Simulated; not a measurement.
CoPtO2 (delafossite type, space group R-3m)

```
CELL_PARAMETERS angstrom
      1.42684     0.82379     5.96805
     -1.42684     0.82379     5.96805
      0.00000    -1.64757     5.96805
ATOMIC_POSITIONS crystal
  Pt 0.00000 0.00000 0.00000
  Co 0.50000 0.50000 0.50000
  O  0.11235 0.11235 0.11235
  O  0.88765 0.88765 0.88765
```

Scan: atom 2 (Co, nearest neighbour O at 1.913 Å; its periodic images, 2.9 Å or more away, move with it) is displaced along Cartesian x, direction (1.000, 0.000, 0.000) in Cartesian axes, by s. The other atoms stay.

These are PBE (plane waves to 420 eV, PAW, scalar-relativistic) values and carry that method's errors. k mesh 13×13×13 (Γ-centred), Fermi-Dirac smearing 0.05 eV. The energy includes the smearing's −TS. With partly filled bands, energies and forces of such displacements shift with the k mesh and the smearing. On this mesh the relaxed cell isn't quite at rest: it carries a pressure of -0.2 GPa (compression positive) at the zero of the scan. CoPtO2 is run without spin polarisation and with no Hubbard U. CoPtO2 was placed on the delafossite prototype; in this space group it isn't among the measured cells at hand, so whether it has been observed is unchecked. CoPtO2 was relaxed with its symmetry unable to fall. Spin-orbit coupling is left out, though Pt is heavy. The zero of ΔE is the undisplaced structure. The last digit holds for this mesh only.

| s (Å) | ΔE (meV/cell) |
|---|---|
| -0.380 | 1730.3 |
| -0.304 | withheld |
| -0.228 | 655.2 |
| -0.152 | 293.0 |
| -0.076 | 73.4 |
| 0.000 | 0.0 |
| 0.076 | 73.4 |
| 0.152 | 293.0 |
| 0.228 | 655.2 |
| 0.304 | withheld |
| 0.380 | 1730.3 |

### Question
Fit an even polynomial form (powers 2, 4, 6) to the given rows and predict ΔE at s = -0.304.

### Answer
Least squares on the 9 given rows, with the coefficients then rounded to four figures and used so below: ΔE = (12710)·s² + (-240.3)·s⁴ + (-33000)·s⁶, in meV/cell with s in Å; root-mean-square residual 0.33 meV/cell, mostly from this rounding. At -0.304 the fit gives 1146.5 meV/cell; the calculation gives 1144.8 meV/cell, so the interpolation is off by 1.7 (+0.1 %). The quadratic term alone would give 1174.6 meV/cell.

(A displaced cell: forces are minus the slopes of the energy, force constants its curvatures, and phonons follow from these.)
